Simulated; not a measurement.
K2S (anti-fluorite)

Space group Fm-3m (No. 225); a = b = c = 7.4063 Å, α = β = γ = 90.00°

```json
[
 {"atom": "K", "site": "8c", "symmetry": "-43m", "x": "0.2500", "y": "0.2500", "z": "0.2500"},
 {"atom": "S", "site": "4a", "symmetry": "m-3m", "x": "0.0000", "y": "0.0000", "z": "0.0000"}
]
```
(The calculation used a cell of 3 atoms; values per cell refer to that cell.)

Two coordinates are scanned: the volume, and the ratio of the stretch along z (the conventional c axis) to the stretch across it. Atoms keep their fractional coordinates.

All values below come from r2SCAN (plane waves to 500 eV, PAW, scalar-relativistic). k mesh 8×8×8 (Γ-centred), Fermi-Dirac smearing 0.05 eV. E stands for the smeared free energy. K2S was relaxed with its symmetry unable to fall.

Changes of ΔE (kJ/mol of atoms) from the point V/V₀ = 1.000, (c/a)/(c/a)₀ = 1.000 when one coordinate moves alone (two changes are said to add if the coupling is within 5 % of the smaller one, nearly so within 20 %):

```tsv
point	change
V/V₀ = 1.000, (c/a)/(c/a)₀ = 0.960	0.250
V/V₀ = 1.000, (c/a)/(c/a)₀ = 0.980	0.062
V/V₀ = 0.920, (c/a)/(c/a)₀ = 1.000	1.530
V/V₀ = 0.960, (c/a)/(c/a)₀ = 1.000	0.354
V/V₀ = 1.040, (c/a)/(c/a)₀ = 1.000	0.307
V/V₀ = 1.080, (c/a)/(c/a)₀ = 1.000	1.146
V/V₀ = 1.000, (c/a)/(c/a)₀ = 1.020	0.061
V/V₀ = 1.000, (c/a)/(c/a)₀ = 1.040	0.242
```

Problem. What is the change at V/V₀ = 1.080, (c/a)/(c/a)₀ = 0.960, where both move, and how far is it from the sum?

Solution. The sum of the single changes is 1.146 + (0.250) = 1.396; the calculation gives 1.421, so the coupling contributes 0.025 (under 20 % of the smaller single change, nearly additive).

Problem. What is the change at V/V₀ = 0.960, (c/a)/(c/a)₀ = 1.040, where both move, and how far is it from the sum?

Solution. The sum of the single changes is 0.354 + (0.242) = 0.596; the calculation gives 0.581, so the coupling contributes -0.015 (under 20 % of the smaller single change, nearly additive).

(A scan under strain: stresses follow from slopes of the energy per volume, elastic moduli from its curvatures.)
